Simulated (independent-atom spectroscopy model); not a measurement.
Electron-excited X-ray lines of LiCoNiF₆

Material: LiCoNiF₆, density 3.957 g/cm³ (from a DFT-relaxed cell). Calculated thin-foil intensities (RBEB ionisation, xraylib yields and rates) for an ideal detector. Only a fixed set of main lines is modelled (Kα, Kβ; from Sc Lℓ, Lη, Lα, Lβ1-4,6,15, Lγ1-3; from Gd Mα and Mβ, which are rough), and Siegbahn partners within 80 eV are merged at their weighted mean. Lines under 0.5 % are left out.

Conditions: 60 keV beam, spectrum up to 10 keV.

| energy (keV) | assignment | relative intensity |
| --- | --- | --- |
| 0.677 | F Kα1,2 | 100.0 |
| 0.678 | Co Lℓ | 2.1 |
| 0.693 | Co Lη | 0.55 |
| 0.743 | Ni Lℓ | 1.9 |
| 0.776 | Co Lα1,2 | 23.5 |
| 0.791 | Co Lβ1 | 6.7 |
| 0.851 | Ni Lα1,2 | 25.7 |
| 0.866 | Co Lβ3,4 | 1.3 |
| 0.868 | Ni Lβ1 | 7.1 |
| 0.940 | Ni Lβ3,4 | 1.4 |
| 6.925 | Co Kα1,2 | 21.6 |
| 7.472 | Ni Kα1,2 | 20.7 |
| 7.649 | Co Kβ1,3 | 2.9 |
| 8.265 | Ni Kβ1,3 | 2.8 |

Task: How do the shares of the listed intensity compare with the atomic fractions?

Result: F: 45.8 % of the intensity, 66.7 % of the atoms; Ni: 27.3 % of the intensity, 11.1 % of the atoms; Co: 26.9 % of the intensity, 11.1 % of the atoms. Ionisation cross sections and fluorescence yields differ from line to line. No peak is listed for Li (not excited, outside the range or under the cut).
